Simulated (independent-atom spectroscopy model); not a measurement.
# DyB₂Rh₃: X-ray fluorescence

Material: DyB₂Rh₃, density 10.432 g/cm³ (from a DFT-relaxed cell). Simulated primary fluorescence of a thick homogeneous sample (Sherman equation, xraylib cascade cross sections); no secondary enhancement or detector response. Only a fixed set of main lines is modelled (Kα, Kβ; from Sc Lℓ, Lη, Lα, Lβ1-4,6,15, Lγ1-3; from Gd Mα and Mβ, which are rough), and Siegbahn partners within 80 eV are merged at their weighted mean. Lines under 1 keV or 0.3 % are left out.

Input settings:

```yaml
task: "xrf"
elements: ["Dy", "B", "Rh"]
counts: [1, 2, 3]
density: 10.432   # g/cm^3
photon_energy: 59.54   # keV
incidence_angle: 45   # deg
take_off_angle: 45   # deg
```

Conditions: 59.54 keV photons, incidence 45°, take-off 45° from the surface.

```
energy (keV)  assignment  relative intensity  depth (μm)
       6.491    Dy Lα1,2                 1.1         2.4
       7.248      Dy Lβ1                0.80         3.2
      20.074      Rh Kα2                18.5          20
      20.216      Rh Kα1                35.5          21
      22.715    Rh Kβ1,3                12.0          26
      23.172      Rh Kβ2                 2.0          27
      45.208      Dy Kα2                54.6          42
      45.998      Dy Kα1               100.0          43
      51.947      Dy Kβ3                12.5          50
      52.113      Dy Kβ1                24.3          50
      53.482      Dy Kβ2                 8.6          52
```

The depth is the 1/e sampling depth of each line in this geometry.

No peak is listed for B: its lines are not excited, lie outside the range or fall under the cut.
